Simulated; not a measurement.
## Collinear states of FeRe3

The calculation used an electronic-structure code, DFT PBE, scalar-relativistic, plane waves, PAW.

```cif
data_structure
_symmetry_space_group_name_H-M 'P 1'
_symmetry_Int_Tables_number 1
_cell_length_a 3.8264
_cell_length_b 3.8264
_cell_length_c 3.8264
_cell_angle_alpha 90.000
_cell_angle_beta 90.000
_cell_angle_gamma 90.000
_cell_volume 56.03
loop_
_atom_site_label
_atom_site_type_symbol
_atom_site_fract_x
_atom_site_fract_y
_atom_site_fract_z
_atom_site_occupancy
Re1 Re 0.00000 0.50000 0.50000 1
Re2 Re 0.50000 0.00000 0.50000 1
Re3 Re 0.50000 0.50000 0.00000 1
Fe1 Fe 0.00000 0.00000 0.00000 1
```

```
plane-wave cutoff                               : 420 eV
Γ-centred k-mesh                                : 12×12×12
occupation rule                                 : Gaussian smearing, 0.1 eV
list of starting moments (μB, in atom order)    : 0 0 0 3
check for lower electronic states after the SCF : off
```

All runs keep this geometry, which stands near equilibrium for the lowest state (largest force there 0.000 eV/Å, pressure 0.0 GPa) and needn't be a stable compound; relaxing each order can shift differences of a few meV. A propagation vector, in units of the reciprocal vectors, doubles the cell, which takes an equally dense mesh. The large starts are 0 0 0 4.5 μB. The small starts are 0 0 0 0.5 μB. Site moments are spin moments in atom-centred spheres that scale with the neighbour distance. The states are those that the runs reached from these starts; a lower one can exist.

| start | ends | energy above lowest (meV/atom) | site moments (μB) | gap on mesh (eV) | P (GPa) |
| --- | --- | --- | --- | --- | --- |
| no spin | non-magnetic | 10.1 | none over 0.05 | metal | -3.2 |
| ferromagnetic | ferromagnetic | 0.00 | Re -0.06 (×3), Fe +1.56 | metal | 0.0 |
| large parallel starting moments | ferromagnetic | 0.00 | Re -0.06 (×3), Fe +1.56 | metal | 0.0 |
| antiferromagnetic, doubled cell, propagation vector (0, 0, 1/2) | antiferromagnetic | 3.32 | Re -0.06, Fe +1.15, Re +0.06, Fe -1.15 | metal | -1.4 |
| antiferromagnetic, doubled cell, propagation vector (0, 1/2, 1/2) | antiferromagnetic | 4.43 | Fe +0.99, Fe -0.99 | metal | -1.9 |
| antiferromagnetic, doubled cell, propagation vector (1/2, 1/2, 1/2) | antiferromagnetic | 2.03 | Fe +1.26, Fe -1.26 | metal | -1.1 |
| small parallel starting moments | ferromagnetic | 0.00 | Re -0.06 (×3), Fe +1.56 | metal | 0.0 |

Cost: 7 runs of about 9.9 core-minutes in all, on Arm Neoverse V1 (shared hosts).